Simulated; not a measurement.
SnS$_{2}$ (CdI2 type)

```
SnS2
1.0
    7.25207     0.00000     0.00000
   -1.81302     3.14024     0.00000
    0.00000     0.00000     5.57350
Sn S
2 4
Direct
  0.00000   0.00000   0.00000
  0.50000   0.00000   0.00000
  0.16667   0.66667   0.26443
  0.66667   0.66667   0.26443
  0.33333   0.33333   0.73557
  0.83333   0.33333   0.73557
```

In this cell atom 1 (Sn, nearest neighbour S at 2.560 Å; its periodic images, 3.6 Å or more away, move with it) is moved by s along Cartesian z, unit vector (0.000, 0.000, 1.000); all other atoms and the cell stay fixed.

All values below come from PBEsol-D3(BJ) (plane waves to 420 eV, PAW, scalar-relativistic). k mesh 9×9×5 (Γ-centred), Fermi-Dirac smearing 0.05 eV. E stands for the smeared free energy. SnS2 was relaxed with its symmetry unable to fall. The zero of ΔE is the undisplaced structure.

| s (Å) | ΔE (meV/cell) |
|---|---|
| -0.260 | 421 |
| -0.208 | 271 |
| -0.156 | withheld |
| -0.104 | 68 |
| -0.052 | 17 |
| 0.000 | 0 |
| 0.052 | 17 |
| 0.104 | 68 |
| 0.156 | withheld |
| 0.208 | 271 |
| 0.260 | 421 |

### Question
Fit an even polynomial form (powers 2, 4) to the given rows and predict ΔE at s = 0.156.

### Answer
Least squares on the 9 given rows: ΔE = (6319)·s² + (-1337)·s⁴, in meV/cell with s in Å; root-mean-square residual 0.1 meV/cell. At 0.156 the fit gives 153 meV/cell; the calculation gives 153 meV/cell, the same to the digits shown. The quadratic term alone would give 154 meV/cell.

(A displaced cell: forces are minus the slopes of the energy, force constants its curvatures, and phonons follow from these.)
